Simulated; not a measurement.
One crystal and one scan (scan of one atom of the cell) at two levels, PBEsol-D3(BJ) (plane waves to 420 eV, PAW, scalar-relativistic) and PBE-D3(BJ) (plane waves to 420 eV, PAW, scalar-relativistic), each from its own relaxed cell, both on a Gamma-centred 12×12×4 k mesh. The cell shown is that of PBEsol-D3(BJ).

Starting cell, hypothetical PtSe2 (2H-MoS2 type, space group P6_3/mmc):

```yaml
crystal:
  lattice:
    - [3.50475, 0.00000, 0.00000]
    - [-1.75238, 3.03520, 0.00000]
    - [0.00000, 0.00000, 10.73911]
  atoms:
    - { symbol: Pt, position: [0.33333, 0.66667, 0.75000] }
    - { symbol: Pt, position: [0.66667, 0.33333, 0.25000] }
    - { symbol: Se, position: [0.33333, 0.66667, 0.10764] }
    - { symbol: Se, position: [0.66667, 0.33333, 0.60764] }
    - { symbol: Se, position: [0.66667, 0.33333, 0.89236] }
    - { symbol: Se, position: [0.33333, 0.66667, 0.39236] }
```

Scan: atom 3 (Se, nearest neighbour Pt at 2.536 Å; its periodic images, 3.5 Å or more away, move with it) is displaced along Cartesian x, direction (1.000, 0.000, 0.000) in Cartesian axes, by s. The other atoms stay.

The energy includes the smearing's −TS. PtSe2 is run without spin polarisation. PtSe2 was placed on the 2H-MoS2 prototype; in this space group it isn't among the measured cells at hand, so it is a hypothetical phase, unless it forms under other conditions; the measured ambient cells at hand have space group No. 164. PtSe2 was relaxed with its symmetry unable to fall. Spin-orbit coupling is left out, though Pt is heavy. With partly filled bands, energies and forces of such displacements shift with the k mesh and the smearing. Percentages come from the unrounded values.

Results of PBEsol-D3(BJ):

- Lattice constant a (Å): 3.505
- Lattice constant c (Å): 10.74
- Relaxed volume (Å³/atom): 19.04
- Force constant k = d²E/ds² at s = 0 (finite differences) (eV/Å²): 2.35
- Shape of the curve: a single well with its minimum at or next to zero displacement

Task: Estimate the PBE-D3(BJ) values.

Result: 
```tsv
quantity	PBE-D3(BJ)	PBEsol-D3(BJ) − PBE-D3(BJ)
Lattice constant a (Å)	3.571	-0.066 (-1.9 %)
Lattice constant c (Å)	10.97	-0.23 (-2.1 %)
Relaxed volume (Å³/atom)	20.18	-1.14 (-5.7 %)
Force constant k = d²E/ds² at s = 0 (finite differences) (eV/Å²)	1.99	+0.36 (+18 %)
```

PBEsol-D3(BJ) gives the higher value for: force constant k = d²E/ds² at s = 0. PBEsol-D3(BJ) gives the lower value for: lattice constant a; lattice constant c; relaxed volume. Both give the same shape of the curve: a single well with its minimum at or next to zero displacement.

(For displaced atoms, the force is minus the slope of the energy, and its curvature is a force constant, which sets phonon frequencies.)
